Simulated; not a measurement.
The end point of a relaxation of Ca. Space group Im-3m (No. 229), bcc (W type), which Ca takes at high temperature; at room temperature it is fcc. All values below come from r2SCAN (plane waves to 500 eV, PAW, scalar-relativistic).

```xyz
1
Lattice="-2.2123 2.2123 2.2123 2.2123 -2.2123 2.2123 2.2123 2.2123 -2.2123" Properties=species:S:1:pos:R:3 pbc="T T T"
Ca     0.0000     0.0000     0.0000
```

For Ca, the volume per atom is 43.31 Å³. The band gap is no gap (metallic). The density of states at the Fermi level is about 1.6 states/eV/atom (0.05 eV Fermi–Dirac broadening, 15×15×15 k-mesh). The shortest Ca–Ca distance is 3.83 Å, and the k-mesh is 15×15×15.

Band energies at high-symmetry points (eV from the Fermi level; labels of this space group; no spin-orbit coupling), from −5 eV up to 2.3 eV:

| point | energies |
|---|---|
| Γ | -4.28 |
| H | 0.16 0.16 |
| N | -0.85 -0.16 1.59 |
| P | 0.39 0.39 0.39 |

The run was not spin-polarised.

The run could not lose the symmetry of its start.
